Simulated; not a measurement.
hypothetical WSe2 (fluorite type, space group Fm-3m)

```xyz
3
Lattice="0.0000 3.1329 3.1329 3.1329 0.0000 3.1329 3.1329 3.1329 0.0000" Properties=species:S:1:pos:R:3 pbc="T T T"
W      0.0000     0.0000     0.0000
Se     1.5665     1.5665     1.5665
Se     4.6994     4.6994     4.6994
```

The volume is varied about the relaxed value V₀ at fixed cell shape. Symmetry pins the atoms to their sites.

Computed with PBE (plane waves to 420 eV, PAW, scalar-relativistic). k mesh 13×13×13 (Γ-centred), Fermi-Dirac smearing 0.05 eV. Energies are smeared free energies. Compression counts positive. Relaxed WSe2 ends ferromagnetic. Spin-orbit coupling is left out, though W is heavy. WSe2 was placed on the fluorite prototype; in this space group it isn't among the measured cells at hand, so it is a hypothetical phase, unless it forms under other conditions; the measured ambient cells at hand have space group No. 194. WSe2 was relaxed with its symmetry unable to fall. Other magnetic orders were not checked, so this need not be the ground state. ΔE is measured from the relaxed starting cell. The last digit holds for this mesh only.

```
V (Å³/atom)  ΔE (meV/atom)
-----------  -------------
19.270                28.6
19.475                19.6
19.680                12.4
19.885                 6.8
20.090                 3.0
20.295                 0.7
20.500                 0.0
20.705                 0.7
20.910                 2.8
21.115                 6.2
21.320                10.8
21.525            withheld
21.730                23.3
```

Problem. Fit a third-order Birch-Murnaghan form (E₀, V₀, B₀, B₀′ free) to the given rows and predict ΔE at V = 21.525.

Solution. Least squares on the 12 given rows: ΔE = E₀ + (9V₀B₀/16)·y²·[2 + (B₀′ − 4)y], y = (V₀/V)^(2/3) − 1, with V₀ = 20.500 Å³/atom, B₀ = 111.8 GPa (160.2 GPa = 1 eV/Å³; the term in eV is multiplied by 1000), B₀′ = 4.12, E₀ = 0.03 meV/atom; root-mean-square residual 0.05 meV/atom. At 21.525 the fit gives 16.5 meV/atom; the calculation gives 16.5 meV/atom, the same to the digits shown. For the pressure the fit gives -4.9 GPa against the computed -4.9 GPa.

(A scan under strain: stresses follow from slopes of the energy per volume, elastic moduli from its curvatures.)
